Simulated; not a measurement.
According to plane-wave PAW PBE, MgTe in the NiAs type structure (P6_3/mmc) relaxes to a = 4.232 Å, c = 6.882 Å. Mg has 6 nearest neighbours from 2.99 Å (octahedral); Te has 6 nearest neighbours from 2.99 Å (trigonal prismatic). Its formation energy from the elements is -0.83 eV/atom, with no fitted shifts.

It is gapped at this level: 0.84 eV (indirect). The valence maximum lies at Γ and the conduction minimum at K (2 equivalent valleys). The electron mass is 0.23, 0.32, 0.32 mₑ (principal values). The hole mass is 0.10, 2.2, 2.2 mₑ (principal values).

The bulk modulus is 46.2 GPa.

The cell is a constructed one: a structure type filled with these elements; the Crystallography Open Database copy checked does not list it. COD files the formula under space group No. 186. Whether it is the stable phase at ambient conditions was not checked. The cell was relaxed with PBE under the symmetry of its start; whether a distortion lowers the energy is not shown. The references are the lowest solids computed at this level, not always the standard phases. Spin–orbit coupling is left out wherever it is not named.

Potentials: the later of the program's two PAW sets.
